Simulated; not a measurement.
Given:

TaC:
```
TaC
1.0
    0.00000     2.39531     2.39531
    2.39531     0.00000     2.39531
    2.39531     2.39531     0.00000
Ta C
1 1
Direct
  0.00000   0.00000   0.00000
  0.25000   0.25000   0.25000
```

This is the PBEsol-relaxed structure.

Question: All from the unnamed program at the PBEsol level (PAW), unless another level is named. Give the highest zone-centre frequency.

Answer: 631 cm^-1.

Question: And the Poisson's ratio?

Answer: 0.35.

Question: Give the elastic constants (relaxed ions, GPa).

Answer: C11 = 336, C12 = 188, C44 = 85.7.

Space group F-43m (zinc blende). The start of the workflow was typed in or built on a structure type; neither database checked (COD, Materials Project) lists it. It is not the phase usual at ambient conditions (space group No. 225). The cell was relaxed with PBEsol under the symmetry of its start; of distortions, only those at the zone centre were tested. No spin polarisation was allowed. As this level gives no gap, shear constants depend on the k-mesh and smearing (Fermi–Dirac, 0.1 eV here). As this level gives no gap, phonon frequencies hold no LO–TO term and depend on the k-mesh and smearing (Fermi–Dirac, 0.1 eV here). Spin–orbit coupling is left out wherever it is not named.

Potentials: the earlier of the program's two PAW sets. The files were generated under PBE; for other functionals the program regenerates the frozen cores, and for LDA and PBEsol the local potential too.
